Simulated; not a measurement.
**Li₅MnAs₆Se₁₂: the lowest state among those tried**

System: Li₅MnAs₆Se₁₂, a small unrelaxed cell with one substitutional d or f atom; the cell holds 24 atoms. One Li of COD entry 4102048 is replaced by Mn, with no charge compensation.

```
CELL_PARAMETERS angstrom
16.65219 0.00000 0.00000
-0.08100 5.57647 0.00000
-0.14763 -0.26699 5.57195
ATOMIC_POSITIONS crystal
Li 0.23983 0.94491 0.28173
Li 0.57316 0.94491 0.28173
Li 0.90650 0.94491 0.28173
Mn 0.09350 0.05509 0.71827
Li 0.42684 0.05509 0.71827
Li 0.76017 0.05509 0.71827
As 0.26823 0.53759 0.74965
As 0.60156 0.53759 0.74965
As 0.93489 0.53759 0.74965
As 0.06511 0.46241 0.25035
As 0.39844 0.46241 0.25035
As 0.73177 0.46241 0.25035
Se 0.25317 0.49493 0.26993
Se 0.58650 0.49493 0.26993
Se 0.91983 0.49493 0.26993
Se 0.08017 0.50507 0.73007
Se 0.41350 0.50507 0.73007
Se 0.74683 0.50507 0.73007
Se 0.24802 0.96748 0.73043
Se 0.58135 0.96748 0.73043
Se 0.91469 0.96748 0.73043
Se 0.08531 0.03252 0.26957
Se 0.41865 0.03252 0.26957
Se 0.75198 0.03252 0.26957
```

Atoms are numbered from 1 in the order listed.

All numbers below come from an electronic-structure code, DFT, PBE+U, PAW, plane waves, scalar-relativistic.

```yaml
Hubbard_term_Dudarev_form: U − J = 2.6 eV on Mn d, on Löwdin-orthonormalised all-electron atomic orbitals
Plane-wave_cutoff: 420 eV
k-point_mesh: 1×2×2 (Γ-centred)
Occupations: Fermi–Dirac smearing, 0.01 eV
```

The total moment includes the space between the atomic spheres.

A static U favours moments and orbital order; the result depends on U and need not be the measured state. With one magnetic atom in the cell its copies can only be parallel; orders in a larger cell may lie lower.

The mesh is coarse, so energy differences (and at times their sign) aren't converged.

Orders that need a larger cell or non-collinear spins weren't tried.

The standard search can try other orders and fillings too, with no guarantee of the lowest state. With a search on, the program may also reshape the start on open shells.

Problem. The cell was converged 10 times from various starts and settings. Describe the lowest state found.

Solution. Spin-polarised, site moments Mn4 4.30 μB, total 5.00 μB per cell, no gap on the k-mesh.

Problem. By how much does the spin-unpolarised solution lie above it?

Solution. 151 meV/atom (3.62 eV per cell); the unpolarised solution has a gap of 0.08 eV on the mesh and a pressure of 1.5 GPa against 3.0 GPa.

Problem. Which atoms feel the largest force in the lowest state, and how large is it?

Solution. As8: 1.40 eV/Å.

Command:
```sh
dft run input.yaml --threads 4 --pin off --max-ram 9216MiB --backend cpu --events-out ev --progress --plain --runs-dir out
```

Machine: 4 threads of Arm Neoverse V2, with other jobs on the host.

Problem. Estimate the wall time and peak memory of the run “the moments in brackets, standard search for lower states [Mn4 0.14 μB]” on this machine.

Solution. 40 s, 2.2 GiB (25 iterations, 4 k-points after symmetry).
